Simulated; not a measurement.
MoN (rock salt), relaxed with LDA (plane waves, PAW): a = 4.2675 Å, b = 4.2675 Å, c = 4.2675 Å, α = 90.00°, β = 90.00°, γ = 90.00°.

```
Quantity                              Value
------------------------------------  -----
ΔH_f (eV/atom)                        -0.38
B₀ by P(V) fit (GPa)                    378
highest Γ mode, no LO–TO term (cm⁻¹)    217
```

Problem. The same phase is relaxed and computed with PBEsol in the same code. What are the cell and these values now?

Solution. a = b = c = 4.292 Å, α = β = γ = 90.00°.

* **ΔH_f (eV/atom)**: -0.20
* **B₀ by P(V) fit (GPa)**: 359
* **highest Γ mode, no LO–TO term (cm⁻¹)**: 192

Standing as an ambient phase not checked: MoN, rock salt. Unstable at this level: MoN, rock salt with LDA; MoN, rock salt with PBEsol. All cells were relaxed under the symmetry of their starts (and spin orders); stability against distortions was not tested throughout. Rows with no word on spin ran without spin polarisation. Scalar-relativistic: spin–orbit coupling is off unless named, which matters more the heavier the elements.

Potentials: the earlier of the program's two PAW sets. The files were generated under PBE; for other functionals the program regenerates the frozen cores, and for LDA and PBEsol the local potential too.

The program is a plane-wave DFT code.

Formation energies count from the lowest solids of the elements computed at the same level, not from gases.
